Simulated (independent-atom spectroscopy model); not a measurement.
PrTe₃: ion backscattering

Material: PrTe₃, density 7.073 g/cm³ (from a cell in the Crystallography Open Database). Calculated for a thin film: kinematic factor at the mean atomic weight, Rutherford cross section in the laboratory frame with L'Ecuyer screening, area = atoms × cross section. Energy loss, isotope splitting and nuclear resonances are left out, resolution is ideal, and atoms about as light as the ion give no peak.

Conditions: 2.3 MeV ⁴He ions, scattering angle 160°.

```csv
energy (keV),assignment,relative intensity,kinematic factor,cross section (b/sr)
2036,Te,100.0,0.8854,2.79
2060,Pr,42.9,0.8956,3.58
```

Problem. How do the shares of the listed intensity compare with the atomic fractions?

Solution. Te: 70.0 % of the intensity, 75.0 % of the atoms; Pr: 30.0 % of the intensity, 25.0 % of the atoms. The Rutherford cross section grows roughly as Z².
